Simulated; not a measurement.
Here is the system:

TiSi:
```xyz
2
Lattice="3.0785 0.0000 0.0000 0.0000 3.0785 0.0000 0.0000 0.0000 3.0785" Properties=species:S:1:pos:R:3 pbc="T T T"
Ti     0.0000     0.0000     0.0000
Si     1.5392     1.5392     1.5392
```

This is the PBEsol-relaxed structure.

Q: All from DFT-PBEsol with PAW potentials, unless another level is named. Give the electronic character.

A: metallic (no gap).

Q: Give the density of states at the Fermi level.

A: 1.4 states/eV per atom (mean over ±0.08 eV).

Q: Give the formation energy from the elements (no fitted shifts).

A: -0.35 eV/atom.

Space group Pm-3m (CsCl type). The cell is a constructed one: a structure type filled with these elements; neither database checked (COD, Materials Project) lists it. COD files the formula under space group No. 25. Its standing as an ambient phase is unchecked. The cell was relaxed with PBEsol under the symmetry of its start. At this level the phase is mechanically unstable. The run is not spin-polarised. The references are the lowest solids computed at this level, not always the standard phases.

Potentials: the earlier of the program's two PAW sets. The files were generated under PBE; for other functionals the program regenerates the frozen cores, and for LDA and PBEsol the local potential too.
